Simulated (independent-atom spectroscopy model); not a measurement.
# X-ray reflectivity of GaN / GaAs

Calculated: specular X-ray reflectivity by Parratt recursion with Névot-Croce roughness and Henke factors; no beam divergence or background; θ is the grazing angle of incidence, not 2θ. Photon energy 6930.3 eV; layers from the top.

| layer | density (g/cm³) | thickness (nm) | roughness of its top (nm) |
| --- | --- | --- | --- |
| GaN | 5.5 | 2.47 | 0.82 |
| GaAs | 5.32 | substrate | 0.51 |

```csv
θ (°),log₁₀ R
0.1,-0.01
0.15,-0.01
0.2,-0.02
0.25,-0.03
0.3,-0.04
0.35,-0.12
0.4,-0.81
0.45,-1.21
0.5,-1.50
0.55,-1.75
0.6,-1.96
0.65,-2.15
0.7,-2.32
0.75,-2.48
0.8,-2.63
0.85,-2.78
0.9,-2.92
0.95,-3.06
1,-3.20
1.05,-3.33
1.1,-3.46
1.15,-3.59
1.2,-3.72
1.25,-3.86
1.3,-3.99
1.35,-4.12
1.4,-4.26
1.45,-4.39
1.5,-4.53
1.55,-4.67
1.6,-4.82
1.65,-4.96
1.7,-5.11
1.75,-5.26
1.8,-5.41
1.85,-5.56
1.9,-5.72
1.95,-5.87
2,-6.03
2.05,-6.18
2.1,-6.33
2.15,-6.47
2.2,-6.60
2.25,-6.72
2.3,-6.84
2.35,-6.94
2.4,-7.04
2.45,-7.13
2.5,-7.22
2.55,-7.30
2.6,-7.39
2.65,-7.47
2.7,-7.56
2.75,-7.65
2.8,-7.75
2.85,-7.85
2.9,-7.95
2.95,-8.05
3,-8.16
3.05,-8.28
```

The reflectivity stays below one half from 0.4° on. Away from its ends the grid shows no minima deeper than 0.02 in log₁₀ R, and log₁₀ R is -8.3 at 3.05°.
